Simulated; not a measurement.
AlV₂C:
```xyz
8
Lattice="2.8876 0.0000 0.0000 -1.4438 2.5008 0.0000 0.0000 0.0000 13.1170" Properties=species:S:1:pos:R:3 pbc="T T T"
Al     0.0000     1.6672     3.2793
Al     1.4438     0.8336     9.8378
V      0.0000     1.6672     7.6801
V      1.4438     0.8336     5.4369
V      1.4438     0.8336     1.1216
V      0.0000     1.6672    11.9954
C      0.0000     0.0000     0.0000
C      0.0000     0.0000     6.5585
```

Relaxed with r²SCAN.

Q: Decompose the optical modes at the zone centre into irreducible representations, and say which are infrared and Raman allowed.

A: Point group 6/mmm: Γ_opt = A1g + 2A2u + 2B1g + 2B2u + E1g + 2E1u + 2E2g + 2E2u. Infrared: A2u, E1u. Raman: A1g, E1g, E2g.

Q: Assign frequencies (DFPT, r²SCAN (plane waves, PAW)).

A: E2u 111, E2g 162, B2u 167, E1u 198, E1g 256, E2g 257, B1g 268, A2u 358, A1g 361, B1g 393, A2u 660, B2u 661, E1u 699, E2u 699 cm⁻¹.

Subscripts of B labels follow the axes of the standard setting.

Space group P6_3/mmc. Symmetry was held in the r²SCAN relaxation. No spin polarisation was allowed. As this level gives no gap, phonon frequencies hold no LO–TO term and depend on the k-mesh and smearing (Fermi–Dirac, 0.1 eV here).

Potentials: the earlier of the program's two PAW sets. The files were generated under PBE; for other functionals the program regenerates the frozen cores, and for LDA and PBEsol the local potential too.
